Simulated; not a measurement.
SrCd3 under strains and displacements

Theory: DFT PBEsol, scalar-relativistic, plane waves, PAW.

Settings: cutoff 420 eV, Γ-centred mesh 10×10×10 on the computed 4-atom cell, Gaussian smearing of 0.10 eV; no spin polarisation.

Reference cell:

```
Sr Cd
1.0
     0.00000    3.71876    3.71876
     3.71876    0.00000    3.71876
     3.71876    3.71876    0.00000
Sr Cd
1 3
Cartesian
  0.0000 0.0000 0.0000
  1.8594 1.8594 1.8594
  5.5781 5.5781 5.5781
  3.7188 3.7188 3.7188
```

Each variant moves atoms of this cell by the vectors given, if any (Å), and then applies a symmetric strain (tensor components, Cartesian axes). The reference cell isn't relaxed at this level. Energies are per atom at zero smearing, counted from the lowest variant. Pressure is positive in compression.

1. strain (xx yy zz yz xz xy, %) 3.21 3.21 3.21 0.00 0.00 0.00
2. strain (xx yy zz yz xz xy, %) 4.78 4.78 4.78 0.00 0.00 0.00
3. strain (xx yy zz yz xz xy, %) -2.89 -1.39 -2.89 0.00 0.00 0.00
4. strain (xx yy zz yz xz xy, %) 0.79 0.79 0.79 0.00 0.00 0.00

| result | ΔE (meV/atom) | P (GPa) |
| --- | --- | --- |
| A | 9.6 | -2.29 |
| B | 83.5 | -4.60 |
| C | 48.3 | -3.94 |
| D | 0.0 | 1.37 |

**Question.** Which variant gave which result?

**Answer.** A is 4, B is 2, C is 1, D is 3. The pressure falls as the cell grows: from the smallest volume to the largest the variants are 3, 4, 1, 2.

Cost: 4 timed runs behind this (PBEsol single point; inputs of 4 atoms) took 16 to 42 s of wall time each, on one thread (processor not recorded). Launch command: `dft run input.yaml --threads 1 --pin off --max-ram 1331MiB --backend cpu --events-out ev --progress --plain --runs-dir out`. The program was a development build.
